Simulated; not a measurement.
SiO2:
Space group Fd-3m, origin choice 1 (No. 227); a = 7.430 Å, b = 7.430 Å, c = 7.430 Å, α = 90.00°, β = 90.00°, γ = 90.00°

```
atom  site  symmetry       x       y       z
----  ----  --------  ------  ------  ------
Si      8a      -43m  0.0000  0.0000  0.0000
O      16c      .-3m  0.1250  0.1250  0.1250
```
(The calculation used a cell of 6 atoms; values per cell refer to that cell.)

Relaxed with PBEsol.

Give the optical modes at the zone centre with their infrared activity from DFPT, DFT-PBEsol with PAW potentials.

Transverse frequencies, without the LO–TO term; a row sums one degenerate level.

```
ω (cm⁻¹)  degeneracy  IR ((D/Å)²/amu)     activity  symmetry
--------  ----------  ---------------  -----------  --------
84i                3             0.00  IR-inactive       T2u
339                2             0.00  IR-inactive        Eu
405                3            27.67           IR       T1u
745                3             0.00  IR-inactive       T2g
1110               3           103.96           IR       T1u
1184               1             0.00  IR-inactive       A2u
```

How high does the top mode go among those that the LO–TO term moves?

1265 cm⁻¹ for q along x.

This is a known high-temperature phase of the composition, computed here at zero pressure and temperature. Symmetry was held in the PBEsol relaxation. At this level the phase is dynamically unstable (imaginary phonons).

Potentials: the later of the program's two PAW sets.
